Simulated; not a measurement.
A plane-wave DFT run (scalar-relativistic PAW potentials unless the input names others): input and command.

```yaml
crystal:
  lattice:
    - [4.1529537643, 0.0, 0.0]
    - [0.0, 4.1529537643, 0.0]
    - [0.0, 0.0, 4.1529537643]
  atoms:
    - { symbol: Zr, position: [0.5, 0.0, 0.0] }
    - { symbol: Zr, position: [0.0, 0.5, 0.0] }
    - { symbol: Zr, position: [0.0, 0.0, 0.5] }
    - { symbol: B, position: [0.5, 0.5, 0.5] }
basis:
  ecutwfc: 420
kpoints:
  mp_grid: { grid: [12, 12, 12] }
hamiltonian:
  xc: pbe
  pseudopotentials: { kind: nc }
scf:
  occupations: { method: gaussian, width: 0.1 }
  max_iter: 60
output:
  forces: true
  eigenvalues: true
  stress: true
magnetization:
  spin_polarized: true
  spin_orbit: true
```

```bash
dft run input.yaml --threads 1 --pin off --max-ram 2560MiB --backend cpu --events-out ev --progress --plain --runs-dir out
```

Question: What is wrong with this input?

Answer: The program refuses it, because of spin-orbit coupling on scalar files and without noncollinear: true (magnetization: not typed → {"spin_polarized": true, "spin_orbit": true}; hamiltonian.pseudopotentials: not typed → {"kind": "nc"}). Without those keys it is accepted.

Abridged log:
```
Error: 2 input errors — fix all and re-run
  1. inconsistent input (magnetization.spin_orbit, magnetization.noncollinear): true requires noncollinear: true — spin–orbit coupling acts on 2-spinor wavefunctions; set both flags
  2. inconsistent input (magnetization.spin_orbit, hamiltonian.pseudopotentials.kind): true requires a fully-relativistic hamiltonian.pseudopotentials.kind (nc_fr or paw_fr), or kind: all_electron without datasets and paw, which then solves Dirac's equation on LAPW. paw_fr resolves this project's PAW files (source: dft) by j as it reads them
```